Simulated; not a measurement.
TiAl2O5 in space group Cmc2_1 (No. 36; Pearson symbol oS32) at seven volumes, DFT-PBEsol with PAW potentials, shape and atoms relaxed at each. One row is withheld.

```tsv
V (Å³/atom)	P (GPa)	gap on the k-mesh (eV)
9.295	22.44	3.41
9.601	13.86	3.38
9.908	6.44	3.35
10.214	0.00	3.31
10.521	?	?
10.827	-10.32	3.22
11.133	-14.39	3.16
```

**Question.** Fit the shown pressures and predict the withheld one.

**Answer.** Third-order Birch–Murnaghan: P = (3/2)B₀(x^(7/2) − x^(5/2))[1 + (3/4)(B′ − 4)(x − 1)] with x = (V₀/V)^(2/3). Least squares on the six rows gives V₀ = 10.215 Å³/atom, B₀ = 198.0 GPa, B′ = 3.89. At V = 10.521, x = 0.9805 and P = -5.52 GPa. The run itself gave -5.55 GPa.

**Question.** Do the same for the gap.

**Answer.** A parabola in y = ln(V/V₀) gives E_g = 3.31 + (-1.4)y + (-4)y² eV; at y = 0.0295 that is 3.27 eV. The run gave 3.27 eV.

The workflow started from a Materials Project entry (that database holds measured and hypothetical structures alike); the Crystallography Open Database copy checked does not list it. Whether it is the stable phase at ambient conditions was not checked. The PBEsol relaxation kept the symmetry of its start; its stability against distortions is not shown here. The run is not spin-polarised.

Potentials: the later of the program's two PAW sets.
